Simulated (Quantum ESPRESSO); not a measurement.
Field gradients of CaClF from a PBE PAW density (pw.x of a modified build of Quantum ESPRESSO, JTH datasets) with the all-electron reconstruction of Petrilli and co-workers. The input of pw.x:

```
&CONTROL
  calculation = 'scf'
  prefix = 'x'
  pseudo_dir = './pseudo'
  outdir = './out'
  tprnfor = .true.
/
&SYSTEM
  ibrav = 0
  nat = 6
  ntyp = 3
  ecutwfc = 50
  ecutrho = 200
  occupations = 'fixed'
  nbnd = 28
/
&ELECTRONS
  conv_thr = 1e-11
/
ATOMIC_SPECIES
Ca 40.078 Ca.GGA_PBE-JTH.UPF
Cl 35.450 Cl.GGA_PBE-JTH.UPF
F 18.998 F.GGA_PBE-JTH.UPF
CELL_PARAMETERS angstrom
    3.894000000000     0.000000000000     0.000000000000
    0.000000000000     3.894000000000     0.000000000000
    0.000000000000     0.000000000000     6.818000000000
ATOMIC_POSITIONS crystal
Ca     0.500000000000     0.000000000000     0.195931825900
Ca     0.000000000000     0.500000000000     0.804068174100
Cl     0.500000000000     0.000000000000     0.643146979600
Cl     0.000000000000     0.500000000000     0.356853020400
F      0.000000000000     0.000000000000     0.000000000000
F      0.500000000000     0.500000000000     0.000000000000
K_POINTS automatic
6 6 4 0 0 0
```
The cell was made here from an entry of the Crystallography Open Database (unchecked): atoms relaxed with PBE in the measured cell (PBE without dispersion, pw.x of Quantum ESPRESSO, symmetry kept).  Stability against distortions was not tested.

Vzz is the sum of three terms, each taken along its main axis: the smooth valence density, the ions (nucleus and frozen core) with the augmentation charges of all other spheres, and the all-electron minus smooth density in the atom's own sphere. The split hangs on the datasets.  Cores are frozen. Against all-electron runs on small test molecules, this scheme's |Vzz| missed by −3 to −9 % on Cl, −6 to +4 % (−29 % in KF) on F. Ca had no test against all-electron runs.

```json
[
 {"site": "Ca (atoms 1, 2)", "smooth valence density": "0.051", "ions and other spheres": "-0.051", "own sphere": "[?]", "Vzz (a.u.)": "[?]"},
 {"site": "Cl (atoms 3, 4)", "smooth valence density": "-0.085", "ions and other spheres": "0.072", "own sphere": "[?]", "Vzz (a.u.)": "[?]"},
 {"site": "F (atoms 5, 6)", "smooth valence density": "0.156", "ions and other spheres": "-0.145", "own sphere": "[?]", "Vzz (a.u.)": "[?]"}
]
```

Fill in the missing entries.


- Ca (atoms 1, 2), own sphere: 0.056
- Ca (atoms 1, 2), Vzz (a.u.): 0.056
- Cl (atoms 3, 4), own sphere: -0.181
- Cl (atoms 3, 4), Vzz (a.u.): -0.194
- F (atoms 5, 6), own sphere: 0.058
- F (atoms 5, 6), Vzz (a.u.): 0.069
